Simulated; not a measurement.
This cell of CoPtO2 (delafossite type, space group R-3m) is off equilibrium:

```yaml
crystal:
  lattice:
    - [1.42684, 0.82379, 5.96805]
    - [-1.42684, 0.82379, 5.96805]
    - [0.00000, -1.64757, 5.96805]
  atoms:
    - { symbol: Pt, position: [0.00000, 0.00000, 0.00000] }
    - { symbol: Co, position: [0.36648, 0.52024, 0.57652] }
    - { symbol: O, position: [0.11235, 0.11235, 0.11235] }
    - { symbol: O, position: [0.88765, 0.88765, 0.88765] }
```

These are PBE (plane waves to 420 eV, PAW, scalar-relativistic) values and carry that method's errors. k mesh 13×13×13 (Γ-centred), Fermi-Dirac smearing 0.05 eV. The energy includes the smearing's −TS. Compression counts positive. With partly filled bands, energies and forces of such displacements shift with the k mesh and the smearing. On this mesh the relaxed cell isn't quite at rest: it carries a pressure of -0.2 GPa (compression positive) at the zero of the scan. CoPtO2 is run without spin polarisation and with no Hubbard U. CoPtO2 was placed on the delafossite prototype; in this space group it isn't among the measured cells at hand, so whether it has been observed is unchecked. CoPtO2 was relaxed with its symmetry unable to fall. Spin-orbit coupling is left out, though Pt is heavy.

Predict the force on every atom, in eV/Å.


```csv
atom,Fx,Fy,Fz
Pt1,0.327,0.221,-0.950
Co2,3.615,5.391,5.654
O3,-2.226,-4.459,-4.311
O4,-1.716,-1.153,-0.393
```

What is the stress tensor (GPa)?


```
   11.9     -5.6     -0.9
   -5.6     28.7      7.2
   -0.9      7.2     11.0
```
The pressure, a third of the trace, is 17.2 GPa.

In it atom 2 sits (-0.219, -0.219, -0.219) Å away from its relaxed site. What is its energy relative to the relaxed cell?

1802 meV/cell.

(For displaced atoms, the force is minus the slope of the energy, and its curvature is a force constant, which sets phonon frequencies.)
